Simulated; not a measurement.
## SCF questions for HfO$_{2}$

HfO$_{2}$ is taken in the coordinates of a database entry, unrelaxed (space group P2_1/c), 12 atoms in the cell. Forces or pressure are large there, so the entry is far from the computed equilibrium and may be faulty or of a sample under other conditions. Source: COD entry 9013470; the sample's temperature and pressure aren't taken into account, and it need not be the stable phase.

```xyz
12
Lattice="5.1156 0.0000 0.0000 0.0000 5.1722 0.0000 -0.8447 0.0000 5.2270" Properties=species:S:1:pos:R:3 pbc="T T T"
Hf    1.2359    0.2131    1.0862
Hf    3.4574    2.7992    1.5273
Hf    3.0350    4.9591    4.1408
Hf    0.8135    2.3730    3.6997
O     0.0930    1.7896    1.7354
O     4.6002    4.3757    0.8781
O     4.1779    3.3826    3.4916
O    -0.3294    0.7965    4.3488
O     1.8693    3.8688    2.5508
O     2.8239    1.2827    0.0627
O     2.4016    1.3034    2.6762
O     1.4470    3.8895    5.1643
```

Site labels below count the atoms in this order, from 1.

All numbers below come from DFT, PBE, PAW, plane waves, scalar-relativistic in a development build ahead of 0.2.0.

```
Plane-wave cutoff : 420 eV
k-point mesh      : 4×4×4 (Γ-centred)
Occupations       : Fermi–Dirac smearing, 0.05 eV
Spin              : off
```

The starting density is a sum of atomic densities corrected by a trained network, so it is already close to self-consistency.

Gaps of semilocal functionals run low against measured ones.

Default run: converged in 7 iterations, with a gap of 4.18 eV on the k-mesh. The search for lower states is off, and runs that name a mixer don't switch to direct minimisation.

**Question.** Outcome with Gaussian smearing, width 0.5 eV (limit 50 iterations)?

**Answer.** Converged in 7 iterations: free energy unchanged, zero-width estimate unchanged.

**Question.** What happens with density-residual threshold 1e-11 eV?

**Answer.** Converged in 12 iterations: the same free energy.

**Question.** What happens with linear mixing, β 0.2, no preconditioner (limit 50 iterations)?

**Answer.** Converged in 23 iterations: the same free energy.

Command:
```sh
dft run input.yaml --threads 2 --pin off --max-ram 5120MiB --backend cpu --events-out ev --progress --plain --runs-dir out
```

Machine: 2 threads of AMD EPYC 7R43 64-Core Processor (Zen 3), with other jobs on the host.

**Question.** Estimate the wall time and peak memory of the default run on this machine.

**Answer.** 17 s, 0.68 GiB (7 iterations, 30 k-points after symmetry).
